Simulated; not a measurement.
# ZnPb6F: balancing the decomposition

The calculation used DFT PBE, scalar-relativistic, plane waves, PAW. All cells share a 420 eV cutoff and Γ-centred k meshes spaced at most about 0.3 Å⁻¹ (about 0.25 or finer for metals, 2π included). No spin polarisation.

Formation energies are uncorrected and refer to the elements' standard structures at the same level (F₂ as a molecule).

All energies are static (0 K, no zero-point motion). Spin–orbit coupling, which can matter for Pb, is left out.

A trial structure of ZnPb6F (reached from: random cell; relaxed: space group Fm-3m (No. 225), a = 10.728 Å) has a formation energy of 0.126 eV/atom. At its composition the lowest mixture among the elements and 8 reference phases computed alike (others may be missing) consists of these:

| phase | source | ΔE_f (eV/atom) |
| --- | --- | --- |
| Zn (solid) | element | -0.004 |
| Pb (solid) | element | -0.007 |
| PbF2 (Fm-3m) | Materials Project | -2.371 |

The lowest database cells of Zn (-0.004) and Pb (-0.007) lie slightly below the reference, hence the non-zero entries.

Question: Write the balanced decomposition and find its energy per atom, per formula unit and per mole of formula units.

Answer: Balancing Zn, Pb and F gives 2 ZnPb6F → 2 Zn + 11 Pb + PbF2. The left side holds 16 atoms, and the products take 2/16 (Zn), 11/16 (Pb) and 3/16 (PbF2) of them. The mixture therefore lies at 2/16 × (-0.004) + 11/16 × (-0.007) + 3/16 × (-2.371) = -0.450 eV/atom. The reaction energy is -0.450 − (0.126) = -0.576 eV/atom. Times 8 atoms that is -4.608 eV per ZnPb6F, and times 96.485 it is -445 kJ per mole of ZnPb6F. Decomposition is downhill, so the trial structure is unstable against this mixture.
